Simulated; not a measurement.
Formation energy of PaGe (space group Fm-3m, from a cell of ThGe)

The computed numbers are results of r²SCAN, scalar-relativistic (collinear spin) in a plane-wave PAW code at 500 eV, Γ-centred 10×10×10 mesh, 0.05 eV Gaussian smearing. The datasets are the program's generated set soft_2.

This is a trial structure made by placing the elements on a prototype's sites, so it needn't be the stable form.

The structure is cubic, space group Fm-3m (No. 225). Conventional cell: a = 5.837 Å, b = 5.837 Å, c = 5.837 Å, α = 90.00°, β = 90.00°, γ = 90.00°. Around Pa (site symmetry m-3m) lie 6 Ge at 2.92 Å. Ge (site symmetry m-3m) has 6 Pa at 2.92 Å as nearest neighbours. (Neighbours are counted to 15 % beyond the shortest distance.)

The elements were computed in their standard states with the same datasets, cutoff and functional (metals past bismuth relaxed, though not below 94.5 % of their measured volumes, the rest of the way estimated from pressure and bulk modulus). Absolute energies hang on the potentials; compare differences alone.

Energy of the relaxed cell (2 atoms, smearing extrapolated to zero): -17961.524 eV. Elements, in eV/atom: Pa -13657.573, Ge -4302.907.

What is the formation energy?

[-17961.524 − (1 × -13657.573 + 1 × -4302.907)] / 2 = -0.52 eV/atom, or -50 kJ per mole of atoms.

The value is for 0 K, without zero-point energy. A negative value shows stability against the elements alone, not against other compounds or structures.

The calculation's cell holds 27 valence electrons, an odd number. Without magnetic order each band takes two, so one stays part-filled and the crystal must be a metal. (Only strong correlation, outside this picture, could make a Mott insulator of it.)

These numbers lack spin–orbit coupling. The run wasn't fully tested for a lower electronic state.

Cost: 6 of the runs behind this (inputs of 2 atoms) took 31 to 52 s of wall time each (median 36 s), on 2 threads of Arm Neoverse N1. Launch command: `dft run input.yaml --threads 2 --pin off --max-ram 3072MiB --backend cpu --events-out ev --progress --plain --runs-dir out`. The hosts were shared with other jobs. The program was a development build.
